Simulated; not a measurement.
TiSiB in space group Cmcm (No. 63; Si on 4c, B on 4c, Ti on 4c) at seven volumes, the unnamed program at the PBEsol level (PAW), shape and atoms relaxed at each. One row is withheld.

| V (Å³/atom) | P (GPa) |
|---|---|
| 9.966 | ? |
| 10.294 | 13.68 |
| 10.623 | 6.30 |
| 10.951 | 0.00 |
| 11.280 | -5.37 |
| 11.609 | -9.93 |
| 11.937 | -13.79 |

Task: Fit the shown pressures and predict the withheld one.

Result: Third-order Birch–Murnaghan: P = (3/2)B₀(x^(7/2) − x^(5/2))[1 + (3/4)(B′ − 4)(x − 1)] with x = (V₀/V)^(2/3). Least squares on the six rows gives V₀ = 10.951 Å³/atom, B₀ = 193.2 GPa, B′ = 4.37. At V = 9.966, x = 1.0649 and P = 22.39 GPa. The run itself gave 22.32 GPa.

The start of the workflow was typed in or built on a structure type; neither database checked (COD, Materials Project) lists it. Whether it is the stable phase at ambient conditions was not checked. The PBEsol relaxation kept the symmetry of its start; its stability against distortions is not shown here. No spin polarisation was allowed.

Potentials: the earlier of the program's two PAW sets. The files were generated under PBE; for other functionals the program regenerates the frozen cores, and for LDA and PBEsol the local potential too.
